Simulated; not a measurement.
CoO (NiAs type, P6_3/mmc) under volume change, the unnamed program at the r²SCAN level (PAW), shape and atoms relaxed at each volume.

```csv
V (Å³/atom),E − E(relaxed) (meV/atom),P (GPa),gap on the k-mesh (eV)
8.591,54.4,22.23,0.00
8.874,22.9,13.64,0.12
9.157,5.4,6.29,0.23
9.440,0.0,0.02,0.33
9.724,4.8,-5.33,0.42
10.007,18.4,-9.89,0.50
10.290,39.4,-13.79,0.58
```

Problem. What does a third-order Birch–Murnaghan fit give for V₀, B₀ and B′?

Solution. V₀ = 9.44 Å³/atom, B₀ = 193 GPa, B′ = 4.3.

The start of the workflow was typed in or built on a structure type; neither database checked (COD, Materials Project) lists it. It is not the phase usual at ambient conditions (space group No. 225). Symmetry was held in the r²SCAN relaxation, as lowered by the spin order; its stability against distortions is not shown here. Spin order of the final state: antiferromagnetic, chosen from 5 collinear starts compared on coarse meshes (ties went to the first, and starts can fall back to one state), not a proven ground state. Other orbital occupations within this spin state were not tried. No Hubbard U is applied.

Potentials: the earlier of the program's two PAW sets. The files were generated under PBE; for other functionals the program regenerates the frozen cores, and for LDA and PBEsol the local potential too.
